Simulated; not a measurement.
A generator proposed this cell of TiV₃O₈.

```cif
data_structure
_symmetry_space_group_name_H-M 'Pm'
_symmetry_Int_Tables_number 6
_cell_length_a 4.8141
_cell_length_b 2.8845
_cell_length_c 9.2443
_cell_angle_alpha 90.000
_cell_angle_beta 90.000
_cell_angle_gamma 90.000
_cell_volume 128.37
loop_
_atom_site_label
_atom_site_type_symbol
_atom_site_symmetry_multiplicity
_atom_site_Wyckoff_symbol
_atom_site_fract_x
_atom_site_fract_y
_atom_site_fract_z
_atom_site_occupancy
Ti1 Ti 1 a 0.58800 0.00000 0.35700 1
V1 V 1 b 0.08800 0.50000 0.14300 1
V2 V 1 a 0.91200 0.00000 0.85700 1
V3 V 1 b 0.41200 0.50000 0.64300 1
O1 O 1 b 0.10600 0.50000 0.76500 1
O2 O 1 a 0.89400 0.00000 0.23500 1
O3 O 1 a 0.60600 0.00000 0.73500 1
O4 O 1 b 0.39400 0.50000 0.26500 1
O5 O 1 b 0.77300 0.50000 0.98700 1
O6 O 1 a 0.22700 0.00000 0.01300 1
O7 O 1 a 0.27300 0.00000 0.51300 1
O8 O 1 b 0.72700 0.50000 0.48700 1
```

Level of theory: DFT PBE, scalar-relativistic, plane waves, PAW. Settings: cutoff 420 eV, Γ-centred mesh 4×6×2 on the computed 12-atom cell, Gaussian smearing of 0.10 eV; collinear spin from starting moments 1.0 2.0 2.0 2.0 0.0 0.0 0.0 0.0 0.0 0.0 0.0 0.0 μB.

Energies over the elements count from the elements' standard structures at the same level (O₂ as a molecule), with no fitted energy shifts.

Question: Estimate its pressure, forces and energy as it stands.

Answer: The pressure is -1.4 GPa (the mean over three directions, positive in compression), the largest force is 3.64 eV/Å, and the energy is −2.39 eV/atom against the elements. The shortest distance is 1.86 Å.

Question: Is it a good guess?

Answer: A good one: relaxing gains under 0.1 eV/atom (the start's value is from the coarse mesh, so the gain is rough) in 18 ionic steps and ends at −2.46 eV/atom on the finer mesh. The symmetry stays Pm (No. 6). The volume per atom grows by 4.2 %, from 10.7 to 11.1 Å³. The shortest distance goes from 1.86 Å (Ti–O and V–O) to 1.80 Å (V–O). Conventional cell: a = 4.921 Å, b = 2.888 Å, c = 9.407 Å, β = 90.1°. Ti is surrounded by 3 O at 1.87–1.92 Å, 3 O at 2.05–2.08 Å, 2 Ti at 2.89 Å and 2 V at 3.11 Å; around V on its first site lie 5 O at 1.80–1.97 Å and 1 O at 2.15 Å; around O on its first site lie 1 V at 1.82 Å and 2 V at 2.01 Å; 9 more sites not described.

The last run used collinear spin, an 8×14×4 mesh (in the run's order of axes) for its 12-atom cell and Gaussian smearing of 0.10 eV. No Hubbard U is applied to the open shell of Ti and V. Another magnetic order may lie lower. The relaxation can't lower the symmetry of the start, and the grade says only how near the guess is to its own end. Symmetry constrained the relaxation, so the result can be a saddle point.

Wall time of the runs with 12 atoms in the input, where recorded: PBE single point, 40 s; PBE cell relaxation (2 runs), 5.6 to 16 min each. They ran on 4 threads of Intel Xeon at 2.5 GHz (Skylake/Cascade Lake). Launch command: `dft run input.yaml --threads 4 --pin off --max-ram 8192MiB --backend cpu --events-out ev --progress --plain --runs-dir out`. This isn't a like-for-like benchmark. The hosts were shared, and the program was a development build.
